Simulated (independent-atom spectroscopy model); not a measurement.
NbTe₂: microprobe k-ratios

Material: NbTe₂, density 7.355 g/cm³ (from a cell in the Crystallography Open Database). k-ratios are calculated against notional pure-element standards by Monte Carlo with 8000 tracks; absorption is included, secondary fluorescence is not, and H to Be give no line.

Beam 15 keV at normal incidence, take-off angle 40°.

```
 line  mass share (%)  k-ratio  k / mass fraction  escaping fraction  mean depth (nm)
Nb Lα            26.7    0.250               0.94               0.72              240
Te Lα            73.3    0.687               0.94               0.87              220
```

Run: 0.51 s of CPU time on 1 thread of Intel(R) Xeon(R) Processor @ 2.60GHz (shared host), peak memory 0.87 GiB. The time includes the standards where they had not yet been cached.
